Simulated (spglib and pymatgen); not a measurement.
**HgI2 structure problem**

```cif
data_Hg4I8
_chemical_formula_sum 'Hg4 I8'
_space_group_name_H-M_alt 'Cmc21'
_space_group_IT_number 36
_space_group_name_Hall 'C 2c -2'
_cell_length_a 4.96591
_cell_length_b 7.45341
_cell_length_c 13.99666
_cell_angle_alpha 90.000
_cell_angle_beta 90.000
_cell_angle_gamma 90.000
loop_
_atom_site_label
_atom_site_type_symbol
_atom_site_symmetry_multiplicity
_atom_site_Wyckoff_symbol
_atom_site_fract_x
_atom_site_fract_y
_atom_site_fract_z
_atom_site_occupancy
Hg1 Hg 4 a 0.00000 0.34349 0.00125 1
I1 I 4 a 0.00000 0.60265 0.13110 1
I2 I 4 a 0.00000 0.08497 0.87094 1
```

Question: Which lines does a powder of this crystal give with Cu Kα radiation (λ = 1.54184 Å)?

Answer: Simulated powder pattern, Cu Kα, λ = 1.54184 Å (kinematic, ideal powder, no thermal factors, no anomalous dispersion; the 30 strongest lines at most, above 1 %, up to 2θ = 90°):

```csv
2θ (°),I/Imax (%),hkl
12.65,69,(002)
21.50,13,(110)
22.43,82,(111)
25.02,100,(112)
28.86,48,(113)
30.70,70,(023)
33.56,12,(114)
35.18,11,(024)
36.18,35,(200)
38.47,9.9,(202)
38.59,8.9,(006)
38.86,24,(115)
40.29,26,(025)
40.60,14,(130)
41.13,16,(131)
42.70,18,(132)
44.60,20,(116)
45.20,8.9,(133)
48.16,40,(223)
48.54,7.5,(134)
49.34,9.8,(041)
50.72,8.1,(117)
52.29,12,(008)
52.59,9.1,(135)
55.25,21,(225)
57.26,8.2,(136)
58.63,9.3,(312)
62.69,9.6,(241)
65.24,12,(208)
84.92,8.1,(423)
```

Coordinates from mp-23173 of the Materials Project (computed, not measured). By spglib and pymatgen, symprec 0.01 Å.
